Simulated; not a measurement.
GeSe in space group Pnma (No. 62; Ge on 4c, Se on 4c), plane-wave PAW PBEsol. The conduction-band minimum lies on the Γ–Z line, 76 % of the way from Γ, with 2 equivalent valleys. Second derivatives d²E/dk² of the lowest band at one valley (eV·Å²), along Cartesian directions:

| direction | d²E/dk² |
|---|---|
| [100] | 27.04 |
| [010] | 59.54 |
| [001] | 70.78 |
| [110] | 43.23 |
| [101] | 48.83 |
| [011] | 65.05 |

Find the principal effective masses, the density-of-states mass and the conductivity mass.

Off-diagonal terms follow from H_xy = H[110] − (H_xx + H_yy)/2, and m*/mₑ = 7.620 eV·Å² over each eigenvalue: 0.11, 0.13, 0.28. One valley's DOS mass (m₁m₂m₃)^(1/3) = 0.16, conductivity mass 3/(Σ 1/mᵢ) = 0.15 mₑ.

What effective density of states Nc follows at 300 K for parabolic valleys?

Nc = 2.509e19 × 2 × (0.16)^(3/2) ≈ 3.2e18 cm⁻³.

The PBEsol relaxation kept the symmetry of its start. The volume moved by 33 % from the start of the relaxation. Scalar-relativistic: spin–orbit coupling is off unless named, which matters more the heavier the elements.

Potentials: the later of the program's two PAW sets.

Edges and masses are those of Kohn–Sham bands, whose gap is no quasiparticle gap.
